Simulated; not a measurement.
With r²SCAN in a plane-wave PAW code, MgSe in the wurtzite structure (P6_3mc) relaxes to a = 4.223 Å, c = 6.816 Å. Mg has 4 nearest neighbours from 2.57 Å (tetrahedral); Se has 4 nearest neighbours from 2.57 Å (tetrahedral). Its formation energy from the elements is -1.47 eV/atom, with no fitted shifts.

The Kohn–Sham gap is 3.35 eV (direct). The valence maximum lies at Γ and the conduction minimum at Γ.

The first step of the workflow began from a Materials Project structure, measured or hypothetical; the Crystallography Open Database copy checked does not list it. COD files the formula under space group No. 225. Its standing as an ambient phase is unchecked. The cell was relaxed with r²SCAN under the symmetry of its start; its stability against distortions is not shown here. The references are the lowest solids computed at this level, not always the standard phases. Scalar-relativistic: spin–orbit coupling is off unless named, which matters more the heavier the elements.

Potentials: the earlier of the program's two PAW sets. The files were generated under PBE; for other functionals the program regenerates the frozen cores, and for LDA and PBEsol the local potential too.
